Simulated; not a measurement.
TePb (rock salt, Fm-3m), plane-wave PAW LDA. The conduction-band minimum lies at L, with 4 equivalent valleys. Second derivatives d²E/dk² of the lowest band at one valley (eV·Å²), along Cartesian directions:

```csv
direction,d²E/dk²
[100],64.53
[010],64.53
[001],64.53
[110],48.27
[101],81.50
[011],81.50
```

Question: Find the principal effective masses, the density-of-states mass and the conductivity mass.

Answer: Off-diagonal terms follow from H_xy = H[110] − (H_xx + H_yy)/2, and m*/mₑ = 7.620 eV·Å² over each eigenvalue: 0.093, 0.094, 0.25. One valley's DOS mass (m₁m₂m₃)^(1/3) = 0.13, conductivity mass 3/(Σ 1/mᵢ) = 0.12 mₑ.

Question: What effective density of states Nc follows at 300 K for parabolic valleys?

Answer: Nc = 2.509e19 × 4 × (0.13)^(3/2) ≈ 4.7e18 cm⁻³.

The cell was relaxed with LDA under the symmetry of its start. Scalar-relativistic: spin–orbit coupling is off unless named, which matters more the heavier the elements.

Potentials: the earlier of the program's two PAW sets. The files were generated under PBE; for other functionals the program regenerates the frozen cores, and for LDA and PBEsol the local potential too.

Edges and masses are those of Kohn–Sham bands, whose gap is no quasiparticle gap.
